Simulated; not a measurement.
SiOs:
```yaml
crystal:
  lattice:
    - [2.91927, 0.00000, 0.00000]
    - [0.00000, 2.91927, 0.00000]
    - [0.00000, 0.00000, 2.91927]
  atoms:
    - { symbol: Si, position: [0.50000, 0.50000, 0.50000] }
    - { symbol: Os, position: [0.00000, 0.00000, 0.00000] }
```

Relaxed with LDA.

### Question
Decompose the optical modes at the zone centre into irreducible representations, and say which are infrared and Raman allowed.

### Answer
Point group m-3m: Γ_opt = T1u. Infrared: T1u. Raman: none.

### Question
Assign frequencies (DFPT, LDA in a plane-wave PAW code).

### Answer
T1u 244 cm⁻¹.

Space group Pm-3m (CsCl type). The workflow started from a Materials Project entry (that database holds measured and hypothetical structures alike); the Crystallography Open Database copy checked does not list it. COD files the formula under space group No. 198. Its standing as an ambient phase is unchecked. Symmetry was held in the LDA relaxation; its stability against distortions is not shown here. No spin polarisation was allowed. As this level gives no gap, phonon frequencies hold no LO–TO term and depend on the k-mesh and smearing (Fermi–Dirac, 0.1 eV here). Spin–orbit coupling is left out wherever it is not named.

Potentials: the later of the program's two PAW sets.
